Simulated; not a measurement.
One crystal structure of MnV in two spin states (A ferrimagnetic, B without spin polarisation), each relaxed with plane-wave PAW r²SCAN:

A: CsCl type (Pm-3m)
a = b = c = 2.978 Å, α = β = γ = 90.00°

```csv
atom,site,symmetry,x,y,z
Mn,1a,m-3m,0.0000,0.0000,0.0000
V,1b,m-3m,0.5000,0.5000,0.5000
```

B: CsCl type (Pm-3m)
a = b = c = 2.854 Å, α = β = γ = 90.00°

| atom | site | symmetry | x | y | z |
|---|---|---|---|---|---|
| Mn | 1a | m-3m | 0.0000 | 0.0000 | 0.0000 |
| V | 1b | m-3m | 0.5000 | 0.5000 | 0.5000 |

Q: Rank these by energy per atom at 0 K (lowest first), as r²SCAN gives it.

A: A (+0 meV/atom), B (+80 meV/atom). Both are the same CsCl-type phase, so the difference is the energy gained by spin polarisation, with the cell relaxed in each state, and not one between polymorphs.

Spin orders computed, not proven ground states: A ferrimagnetic. Standing as an ambient phase not checked: A; B. All cells were relaxed under the symmetry of their starts (and spin orders); stability against distortions was not tested throughout. Rows with no word on spin ran without spin polarisation.

Energies hold the estimated change up to a 700 eV cutoff; steps of a few meV lie near the error of the meshes.

Potentials: the later of the program's two PAW sets.
